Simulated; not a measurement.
**WC-type RaTe**

The computed numbers are results of r²SCAN, scalar-relativistic (no spin polarisation) in a plane-wave PAW code at 600 eV, Γ-centred 6×6×6 mesh, 0.05 eV Gaussian smearing; PAW files: the program's generated set soft_2.

```yaml
crystal:
  lattice:
    - [4.93880, 0.00000, 0.00000]
    - [-2.46940, 4.27713, 0.00000]
    - [0.00000, 0.00000, 4.52265]
  atoms:
    - { symbol: Ra, position: [0.00000, 0.00000, 0.00000] }
    - { symbol: Te, position: [0.66667, 0.33333, 0.50000] }
```

This is a trial structure: the heavier alkaline earths' oxides and chalcogenides take the rock-salt structure.

Cell and atoms are those of this level's equilibrium.

Elastic constants come from the stress of slightly strained cells with relaxed atoms, in GPa, Voigt order xx, yy, zz, yz, xz, xy in the Cartesian frame of the vectors above.

```
39.3 21.7 13.6  0.0  0.0  0.0
21.7 39.3 13.6  0.0  0.0  0.0
13.6 13.6 69.4  0.0  0.0  0.0
 0.0  0.0  0.0 13.4  0.0  0.0
 0.0  0.0  0.0  0.0 13.4  0.0
 0.0  0.0  0.0  0.0  0.0  8.8
```

**Question.** Is the crystal mechanically stable, and what are its polycrystalline moduli?

**Answer.** Stable against homogeneous strain: the smallest eigenvalue of the tensor is 8.8 GPa. Hill averages: K = 27 GPa, G = 12.9 GPa, E = 33 GPa, ν = 0.29.

The equation of state, an independent route, gives B0 = 27 GPa; its match is the Reuss value, 27 GPa, which holds for uniform pressure.

It ran for 3.4 min on 2 threads of Arm Neoverse V1, with other jobs on the host, peak memory 0.99 GiB.

 Spin–orbit coupling, which matters for such heavy elements, is left out.
